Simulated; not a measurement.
Pr:
```yaml
crystal:
  lattice:
    - [-1.91038, 1.91038, 2.58746]
    - [1.91038, -1.91038, 2.58746]
    - [1.91038, 1.91038, -2.58746]
  atoms:
    - { symbol: Pr, position: [0.00000, 0.00000, 0.00000] }
```

Relaxed with r²SCAN+D4. The run started spin-polarised and ended ferromagnetic. Special points in fractions of this cell's reciprocal vectors: Γ (0.000, 0.000, 0.000); X (0.000, 0.000, 0.500); P (0.250, 0.250, 0.250); N (0.000, 0.500, 0.000); M (0.500, 0.500, -0.500); S (0.386, 0.614, -0.386); S0 (-0.386, 0.386, 0.386); R (-0.273, 0.273, 0.500); G (0.500, 0.500, -0.273).

### Question
List the band energies nearest the Fermi level at these points for the unnamed program at the r²SCAN+D4 level (PAW).

### Answer
In eV from the Fermi level; about four levels below and three above (degenerate sets whole), none deeper than 8.9 eV; points with the same levels are listed once.

```tsv
k	below	above
Γ ↑	-4.20 -0.62 -0.62 -0.49	1.34 1.34 1.48 1.48
X ↑	-1.93 -1.71 -0.57 -0.47	0.10 1.15 1.21
P ↑	-0.72 -0.72 -0.71	0.10 0.26 0.26
N ↑	-2.34 -0.65 -0.44 -0.08	1.09 1.13 1.40
M ↑	-1.90 -1.83 -0.41 -0.41	0.13 1.17 1.17
S ↑	-1.57 -0.96 -0.41 -0.28	0.10 1.07 1.15
R ↑	-1.02 -0.78 -0.24 -0.12	0.11 0.24 0.89
Γ ↓	-3.09	2.39 2.39 2.45
X ↓	-1.74 -0.07	2.39 2.43 2.45
P ↓	-0.51	1.51 1.51 2.03
N ↓	-0.81	1.77 1.88 2.23
M ↓	-1.81 -0.35	2.32 2.32 2.42
S ↓	-1.14	0.28 2.21 2.31
R ↓	-0.79	0.98 1.76 1.92
```

Space group I4/mmm (body-centred tetragonal). The first step of the workflow began from a Materials Project structure, measured or hypothetical; the Crystallography Open Database copy checked does not list it. It is not the phase usual at ambient conditions (space group No. 194). The r²SCAN+D4 relaxation kept the symmetry of its start; whether a distortion lowers the energy is not shown. Spin order of the final state: ferromagnetic, the only order run, not a proven ground state. The cell computed holds one magnetic atom, so no antiferromagnetic order was within reach. The 4f shell is in the valence, and the state reached may lie above the lowest one. Other orbital occupations within this spin state were not tried. No Hubbard U is applied. The pairwise dispersion correction was not fitted to metals. Scalar-relativistic: spin–orbit coupling is off unless named, which matters more the heavier the elements.

Potentials: the later of the program's two PAW sets.
